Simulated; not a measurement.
The cell below belongs to a search over invented structures; it isn't taken from experiment.

Input and command of a plane-wave DFT calculation:

```yaml
crystal:
  lattice:
    - [-2.0418483656, 2.0418483656, 5.8825590286]
    - [2.0418483656, -2.0418483656, 5.8825590286]
    - [2.0418483656, 2.0418483656, -5.8825590286]
  atoms:
    - { symbol: Nd, position: [0.75, 0.25, 0.5] }
    - { symbol: Sb, position: [0.0, 0.0, 0.0] }
    - { symbol: O, position: [0.5320537579, 0.0320537579, 0.5] }
    - { symbol: O, position: [0.9679462421, 0.4679462421, 0.5] }
    - { symbol: O, position: [0.1679644374, 0.1679644374, 0.0] }
    - { symbol: O, position: [0.8320355626, 0.8320355626, 0.0] }
basis:
  ecutwfc: 660
kpoints:
  mp_grid: { grid: [10, 10, 10] }
hamiltonian:
  xc: pbe
  pseudopotentials:
    kind: paw
    paw: { Nd: "pseudopotentials/pbe/nc/lanthanide_3plus/Nd.nc.paw" }
scf:
  occupations: { method: gaussian, width: 0.02 }
  n_extra_bands: 15
output:
  forces: true
  stress: true
  eigenvalues: true
  populations: true
  dos: { projected: true, de: 0.02, nscf_kmesh: { grid: [15, 15, 15] } }
  bader: false
  write_density: true
  write_potential: true
  elf: true
  volumetric_format: npy
```

```bash
dft run input.yaml --threads 1 --pin off --max-ram 2816MiB --backend cpu --events-out ev --progress --plain --runs-dir out
```

Processor: Arm Neoverse V2, 1 thread, on a host shared with other jobs.

**Question.** How long does it run, and how much memory does it take?

**Answer.** About 5 min, peak memory 1.4 GiB. It solves 40 bands at 102 k points (after reduction by symmetry) with about 3777 plane waves, in 9 SCF iterations.

With its 4f electrons in the core of a norm-conserving potential, the lanthanide is trivalent by construction, without f bands, f moments or other valences.
